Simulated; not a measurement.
**CeTl₂Os₂, settings compared**

Launch command:

```bash
dft run input.yaml --threads 1 --pin off --max-ram 2560MiB --backend cpu --events-out ev --progress --plain --runs-dir out
```

input.yaml:

```yaml
crystal:
  lattice:
    - [0.0, 4.688278, 0.0]
    - [4.688278, 0.0, 0.0]
    - [2.344139, 2.344139, -5.47748]
  atoms:
    - { symbol: Ce, position: [0.0, 0.0, 0.0] }
    - { symbol: Os, position: [0.75, 0.25, 0.5] }
    - { symbol: Os, position: [0.25, 0.75, 0.5] }
    - { symbol: Tl, position: [0.375, 0.375, 0.25] }
    - { symbol: Tl, position: [0.625, 0.625, 0.75] }
  symmetry: { tolerance: 0.0003 }
kpoints:
  mp_grid: { grid: [4, 4, 4], shift: [0, 0, 0] }
magnetization:
  spin_polarized: false
scf:
  occupations: { method: cold, width: 0.0387 }
hamiltonian:
  pseudopotentials: { kind: paw }
  xc: r2scan
basis:
  ecutwfc: 500
output:
  forces: true
  stress: true
  eigenvalues: true
```

Origin of the cell: a known structure type with other elements, at an estimated volume, so it need not be a known compound.

Output of this run (shortened):

```
band count auto-derived: 45, from the close of a first SCF at 42 (N_el = 70.0; filled up to band 35; 42 by the electrons, moments and atoms)
Pseudopotentials: kind: paw
Pseudopotential: Ce, paw, valence charge 12, recommended cutoff 500 eV (meta_gga), Ce.paw
Pseudopotential: Os, paw, valence charge 16, recommended cutoff 500 eV (meta_gga), Os.paw
Pseudopotential: Tl, paw, valence charge 13, recommended cutoff 500 eV (meta_gga), Tl.paw
Functional definition: r2SCAN
  exchange = r2scan_x(k0 = k0, k1 = k1, a1 = a1)
  correlation = r2scan_c
Crystal: 5 atoms, lattice volume = 120.395 Å³
Basis set: ecut = 500 eV, 3051 PW (Γ), exchange–correlation on 144×144×192 points (64 copies of the dense FFT grid, shifted against one another)
Bands: 42, of which v1, the nominal top of the filled ones, is band 35 counted from 1 (34 counted from 0)
[… 12 lines left out …]
Initial density: superposition of atomic densities (chi_scale 0.1, normalization cell, long waves kept (reshape's long-wave potential 0.00 eV rms))
Functional: x = r2scan, c = r2scan; τ floored in thin density (d = 2e-4 eV/Å³)
SCF iter   1: F=—  HF=-52301.187436 eV  Δρ=1.27e-1  dr2=1.41e1  dr2_τ=1.47e-1
SCF iter   2: F=—  HF=-52304.832647 eV  S|Δr|=    0.00e0  Δρ=6.68e-1  dr2=8.48e2  dr2_τ=6.50e0  defer=26  recentre
SCF iter   3: F=—  HF=-52300.901465 eV  S|Δr|=    0.00e0  Δρ=1.17e-1  dr2=1.34e1  dr2_τ=4.83e-1  defer=15
SCF iter   4: F=—  HF=-52300.307677 eV  S|Δr|=    0.00e0  Δρ=1.10e-1  dr2=1.19e1  dr2_τ=5.61e-2  defer=32
SCF iter   5: F=—  HF=-52300.038491 eV  S|Δr|=    0.00e0  Δρ=1.01e-1  dr2=1.25e1  dr2_τ=5.32e-2  defer=33
[… 39 lines left out …]
SCF iter  45: F=—  HF=-52298.102584 eV  S|Δr|=    0.00e0  Δρ=4.65e-4  dr2=3.75e-4  dr2_τ=6.66e-6  defer=10
SCF iter  46: F=—  HF=-52298.102586 eV  S|Δr|=    0.00e0  Δρ=5.89e-5  dr2=5.36e-6  dr2_τ=2.97e-7  defer=10
SCF iter  47: F=—  HF=-52298.102593 eV  S|Δr|=    0.00e0  Δρ=1.13e-5  dr2=2.52e-7  dr2_τ=2.21e-8  defer=10
SCF iter  48: F=—  HF=-52298.102593 eV  S|Δr|=    0.00e0  Δρ=3.42e-5  dr2=2.43e-6  dr2_τ=5.69e-8  defer=10
SCF iter  49: F=-52298.102593 eV  HF=-52298.102593 eV  S|Δr|=    0.00e0  Δρ=6.24e-6  dr2=7.37e-8  dr2_τ=3.28e-9
SCF 2 converged in 3 iterations: F = -52298.102593 eV  dr2 = 5.53e-9
SCF converged after 52 iterations (49 of them on 42 bands)
Stability not checked: this state was not tested for a lower state beside it, because cold or Methfessel-Paxton smearing, or corrected tetrahedra, fill the levels in a way that the test cannot read (fill_not_monotonic; […]
Free energy (F): -52298.102593 eV
Harris-Foulkes:  -52298.102593 eV  (|F-HF|=3.46e-9)
Internal energy: -52298.101045 eV  (E = F + TS)
E sigma→0 (E₀):  -52298.102077 eV
Entropy (-TS):   -0.001548 eV (-0.310 meV/atom)
Fermi energy:    13.822369 eV
--- Per-component energies (eV) ---
  E_band       = -413.661392
  E_kinetic    = 2171.104558
  E_local      = -5207.572826  (includes V_loc(G=0)·N_el)
  E_nonlocal   = 585.819582
  E_hartree    = 2065.646301
  E_xc         = -1153.786653
  E_vxc        = -1208.762579  (∫ρ·V_xc dr)
  E_paw        = -43967.414402  (= ΣΔE_a)
  E_vpaw       = -961.344450  (= ΣTr[D̂ρ^β])
  E_aug_tail   = -0.000251  (compensation charges beyond the density's cutoff)
  E_vtau       = 75.803074  (kinetic-family band-sum trace: ∫τ·v_τ [+ j·A + Jᵃ·Aᵃ] dr)
  E_ewald      = -6793.289227
  E_core_change = 1.391873  (= ΣΔE_core)
  E_smearing   = -0.001548  (= −TS)
  Σ components = -52298.102593   (vs F -52298.102593, Δ=0.00e0)
--- Forces (eV/Å), atoms counted from 1 ---
  atom   1  Ce    -0.000000     0.000000     0.000000
  atom   2  Os     0.000000    -0.000000     0.000000
  atom   3  Os     0.000000    -0.000000     0.000000
  atom   4  Tl     0.000000     0.000000    -0.707816
  atom   5  Tl     0.000000     0.000000     0.707816
  max |Σ_I F_I| component: 1.73e-18 eV/Å
--- Stress (GPa, compression-positive) ---
       -9.157701       0.000000       0.000000
        0.000000      -9.157701       0.000000
        0.000000       0.000000      -6.439569
  P = ⅓ Tr σ = -8.2517 GPa (-82.517 kbar)
```

The same input was run again with these changes:

1. `basis.ecutwfc` 500 → "40.4 Ry"; `hamiltonian.dispersion` default → d4; `hamiltonian.hubbard` default → { sites: [{ species: Ce, l: f, u_eff: 8.0 }], double_counting: amf }
2. `scf.eigensolver.kind` default → davidson; `basis.precision` default → f64
3. `basis.ecutwfc` 500 → "550 eV"
4. `kpoints.mp_grid.grid` [4, 4, 4] → [1, 1, 1]

```
 run                end  SCF iterations  P (GPa)  max force component (eV/Å)  gap on mesh (eV)  moment (μB)  ΔE(σ→0) (meV/atom)
base          converged              52    -8.25                       0.708              none            –                   0
   1          converged              82    -8.18                       0.765              none            –                   –
   2          converged              33    -8.25                       0.708              none            –                0.00
   3          converged              29    -8.25                       0.708              none            –               -0.65
   4  SCF not converged             198        –                           –                 –            –                   –
```

Energies are compared only where functional, datasets, charge and starting cell are the same.

Caveats of the base run: f shells without a U or exact exchange are poorly placed; no spin polarisation, so a magnetic state may lie lower; no spin-orbit coupling, though heavy elements are present; the k mesh is coarse if the cell is a metal.

The base run ran for 31 s of wall time on 1 CPU thread(s) of a shared host, from the program's own first density.
